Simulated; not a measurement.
CsGdS2 (R-3m), the program, DFT, r2SCAN, PAW with the program's default frozen-core files, scalar-relativistic.

Command: `dft run input.yaml --threads 2 --pin off --max-ram 6144MiB --backend cpu --events-out ev --progress --plain --runs-dir out`

```yaml
crystal:
  lattice:
    - [2.05862, 1.1885448112, 8.0136]
    - [-2.05862, 1.1885448112, 8.0136]
    - [0.0, -2.3770896223, 8.0136]
  atoms:
    - { symbol: Cs, position: [0.0, 0.0, 0.0] }
    - { symbol: Gd, position: [0.5, 0.5, 0.5], spin: 6.9, spin_axis: [1.0, 0.0, 0.0] }
    - { symbol: S, position: [0.2336, 0.2336, 0.2336] }
    - { symbol: S, position: [0.7664, 0.7664, 0.7664] }
magnetization:
  noncollinear: true
  spin_spiral: { q: [0.375, 0.0, 0.375] }
kpoints:
  mp_grid: { grid: [8, 8, 8], shift: [0.5, 0.0, 0.5] }
scf:
  occupations: { method: fermi_dirac, width: 0.05 }
  max_iter: 100
hamiltonian:
  xc: r2scan
  pseudopotentials: { kind: paw }
output:
  eigenvalues: false
```

**Question.** How does this run end?

**Answer.** The program refused the input.
```
Error: 2 input errors — fix all and re-run
  1. magnetization.spin_spiral with hamiltonian.xc: <meta-GGA that reads τ> — the kinetic-energy density and its potential take one momentum for both of a spinor's components; use an LDA or a GGA
```

Run time: the run behind this (4 atoms in its input) lasted 0.02 s of wall time on 2 threads of Arm Neoverse V1. The host was shared, and the program was a development build.
